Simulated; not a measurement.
A geometry of BaS₂ away from equilibrium: the start of the relaxation of a generated trial cell of BaS2 in the AFLOW prototype AB2_aP12_1_4a_8a (as in FeS2). The numbers are results of PBE (plane waves to 420 eV, PAW, scalar-relativistic), not measurements. Γ-centred k-mesh 3×3×3 on the run's cell (coarser than for final values), Fermi–Dirac smearing 0.05 eV.

```xyz
12
Lattice="7.1287 0.0000 0.0000 0.0000 7.1287 0.0000 0.0000 0.0000 7.1287" Properties=species:S:1:pos:R:3 pbc="T T T"
Ba     0.0071     0.0143     0.0214
Ba     3.5401     0.0007     3.5900
Ba     3.5651     3.5786     0.0078
Ba     7.1244     3.5736     3.5915
S      2.7495     2.7317     2.7374
S      0.8191     4.3585     6.3061
S      6.3118     0.8248     4.3792
S      4.3863     6.3196     0.8134
S      4.3849     4.3713     4.3749
S      6.3118     2.7217     0.8191
S      0.8177     6.3132     2.7381
S      2.7495     0.8276     6.3032
```

### Question
Which atoms carry the largest force, and which way does it point?

### Answer
2.35 eV/Å, on S9 (atoms numbered as listed); on S9 its components are (-1.43, -1.31, -1.32).

### Question
What is the pressure?

### Answer
+3.7 GPa, compression positive.

### Question
How much energy per atom can still be gained by relaxing?

### Answer
0.55 eV/atom; the path ends in Pa-3 (No. 205) (AFLOW prototype AB2_cP12_205_a_c (C2, as in FeS2)).

The relaxed cell holds bonded S–S pairs (2.12 Å). No spin polarisation in the result.

The end of the path is a generated cell of BaS2: the first start was made by placing the elements on the sites of a structure type, and the end was not matched to a known phase here, so it may be hypothetical.
